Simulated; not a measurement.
How far is this HfSi3O8 from the hull?

Theory: DFT PBE, scalar-relativistic, plane waves, PAW. Settings: cutoff 420 eV, Γ-centred meshes spaced at most about 0.3 Å⁻¹ (2π included), Gaussian smearing. No spin polarisation.

The zero of energy is the elements' standard structures at the same level (O₂ as a molecule); no fitted shifts are applied.

These are static total energies at zero pressure. These runs have no spin–orbit coupling, which can matter for Hf.

The competitors are the elements and 10 reference phases of this chemical system (from databases or known types, among them Hf2Si, Hf3Si2, Hf5Si3, HfO2, HfSi, HfSi2, HfSiO4, Si3O), relaxed at the same level; some compounds that the Crystallography Open Database lists (SiO3) aren't among them, so the margin is a lower bound.

The candidate was reached from: Hf/Si ordered on a cell of SiO2.

```
CELL_PARAMETERS angstrom
5.50146 0.00000 0.00000
0.00000 5.50146 0.00000
0.00000 0.00000 7.98639
ATOMIC_POSITIONS crystal
Hf 0.00000 0.00000 0.50000
Si 0.50000 0.00000 0.77929
Si 0.00000 0.50000 0.22071
Si 0.50000 0.50000 0.00000
O 0.73377 0.00000 0.65662
O 0.24906 0.50000 0.10909
O 0.26623 0.00000 0.65662
O 0.75094 0.50000 0.10909
O 0.00000 0.26623 0.34338
O 0.50000 0.75094 0.89092
O 0.00000 0.73377 0.34338
O 0.50000 0.24906 0.89092
```

The lowest competing mixture at this composition:

```tsv
phase	space group	source	share of atoms	ΔE_f (eV/atom)
SiO2	I-42d (No. 122)	COD	0.5000	-2.786
HfSiO4	I4_1/amd (No. 141)	COD	0.5000	-3.138
```

Problem. What are the hull's energy here, the candidate's formation energy and its margin?

Solution. The hull lies at -2.962 eV/atom, the weighted sum of the last column. The candidate has -2.867 eV/atom, which is at least 95 meV/atom above it. The candidate matches no cell in the subsets of the Crystallography Open Database and the Materials Project at hand. Checks: imaginary modes at Γ (to 70i cm⁻¹). So it is a saddle point, neither stable nor metastable. Shaken at random and relaxed again it fell by 13 meV/atom, so it probably isn't a firm minimum.
